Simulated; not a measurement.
ZrRu (rock salt, Fm-3m) at seven volumes, PBEsol in a plane-wave PAW code, scaled uniformly. One row is withheld.

```csv
V (Å³/atom),P (GPa)
16.812,17.76
17.366,10.89
17.920,5.02
18.474,0.00
19.029,-4.29
19.583,-7.96
20.137,?
```

Fit the shown pressures and predict the withheld one.

P = (3/2)B₀(x^(7/2) − x^(5/2))[1 + (3/4)(B′ − 4)(x − 1)] with x = (V₀/V)^(2/3). Least squares on the six rows gives V₀ = 18.475 Å³/atom, B₀ = 154 GPa, B′ = 4.20. At V = 20.137, x = 0.9442 and P = -11.07 GPa. The run itself gave -11.09 GPa.

The start of the workflow was typed in or built on a structure type; neither database checked (COD, Materials Project) lists it. COD files the formula under space group No. 221, so this cell is another polymorph or a model. Whether it is the stable phase at ambient conditions was not checked. The PBEsol relaxation kept the symmetry of its start. At this level the phase is mechanically unstable. The run is not spin-polarised.

Potentials: the earlier of the program's two PAW sets. The files were generated under PBE; for other functionals the program regenerates the frozen cores, and for LDA and PBEsol the local potential too.
